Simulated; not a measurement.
Question: Each is relaxed and computed with plane-wave PAW PBEsol. Which is the only metal?
A) CaO, CsCl type
B) MgO, CsCl type
C) BAs, CsCl type
D) AlBN2, chalcopyrite

Answer: C, BAs, CsCl type. BAs: metal; AlBN2: gap 2.69 eV (direct); CaO: gap 2.69 eV (indirect); MgO: gap 2.47 eV (indirect). Typed or built starts, not in the databases checked: BAs, CsCl type; AlBN2, chalcopyrite. Not the usual ambient phase: BAs, CsCl type; CaO, CsCl type; MgO, CsCl type. Unstable at this level: BAs, CsCl type; CaO, CsCl type; MgO, CsCl type. All cells were relaxed under the symmetry of their starts (and spin orders); stability against distortions was not tested throughout. Spin–orbit coupling is left out wherever it is not named.

Potentials: the earlier of the program's two PAW sets. The files were generated under PBE; for other functionals the program regenerates the frozen cores, and for LDA and PBEsol the local potential too.
